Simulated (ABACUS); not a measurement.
Consider a self-consistent single point of BaTiO₃ (Pm-3m, 5 atoms in the cell; from Materials Project mp-2998, changed as shown).

```
CELL_PARAMETERS angstrom
      3.97310     0.00000     0.00000
      0.00000     3.97310     0.00000
      0.00000     0.00000     3.97310
ATOMIC_POSITIONS crystal
  Ba 0.50000 0.50000 0.50000
  Ti 0.00000 0.00000 0.00000
  O  0.50000 0.00000 0.00000
  O  0.00000 0.50000 0.00000
  O  0.00000 0.00000 0.50000
```

Computed with PBE, PseudoDojo 0.5 standard norm-conserving PBE (tails mended) pseudopotentials (plane waves; ABACUS).

ABACUS settings:

- KPT: Gamma 6 6 6 0 0 0
- basis_type: pw
- ecutwfc: 84 Ry
- smearing_method: gaussian
- smearing_sigma: 0.00146997 Ry
- potentials: PseudoDojo 0.5 standard norm-conserving PBE (tails mended)
- symmetry: 1
- symmetry_prec: 1e-05
- ks_solver: dav_subspace
- scf_nmax: 100
- scf_thr: 1.0e-09 Ry
- mixing_type: pulay

Results:

| Item | Value |
|---|---|
| Number of valence electrons | 40 |
| Number of bands | 30 |
| Number of k-points after the program's reduction | 20 |
| Number of plane waves (most at a k-point) | 5534 |
| Number of SCF iterations | 13 |
| FFT grid | 45 × 45 × 45 |
| Free energy E − TS | -3736.0298 eV |
| Top of the valence band (on the code's own zero) | 10.66 eV |
| Gap on the k-point mesh | 1.87 eV |
| Pressure | 5.62 GPa |

Stress (GPa, positive for compression):
```
5.62  0.00  0.00
0.00  5.62  0.00
0.00  0.00  5.62
```

Gaps are taken between levels on the mesh.

For comparison: a first run was changed to give this one (volume scaled by 0.99), and from it to this one the free energy goes up by 3.7 meV/atom, the pressure goes from 3.77 to 5.62 GPa and the gap on the mesh goes from 1.852 to 1.874 eV.

The structure comes from a collection of computed structures, made at another level of theory; the collection holds predicted forms beside known ones. Its lattice was then scaled.

Cost on one core: around 90 core-seconds (rough).

“Tails mended”: in these copies of the files the far tail of each local potential was reset to the Coulomb form.
